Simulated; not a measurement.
GaAgSe2 (chalcopyrite, I-42d) at seven volumes, HSE06 (plane waves, PAW), shape and atoms relaxed at each. One row is withheld.

```csv
V (Å³/atom),P (GPa),gap on the k-mesh (eV)
22.871,6.43,1.66
23.625,3.92,1.56
24.379,1.78,1.47
25.133,-0.01,1.39
25.887,-1.50,1.32
26.641,?,?
27.395,-3.82,1.19
```

Task: Fit the shown pressures and predict the withheld one.

Result: P = (3/2)B₀(x^(7/2) − x^(5/2))[1 + (3/4)(B′ − 4)(x − 1)] with x = (V₀/V)^(2/3). Least squares on the six rows gives V₀ = 25.132 Å³/atom, B₀ = 54.5 GPa, B′ = 4.78. At V = 26.641, x = 0.9619 and P = -2.77 GPa. The run itself gave -2.77 GPa.

Task: Do the same for the gap.

Result: A parabola in y = ln(V/V₀) gives E_g = 1.39 + (-2.6)y + (3)y² eV; at y = 0.0583 that is 1.25 eV. The run gave 1.25 eV.

The cell was relaxed with HSE06 under the symmetry of its start. The run is not spin-polarised. Scalar-relativistic: spin–orbit coupling is off unless named, which matters more the heavier the elements.

Potentials: the later of the program's two PAW sets.
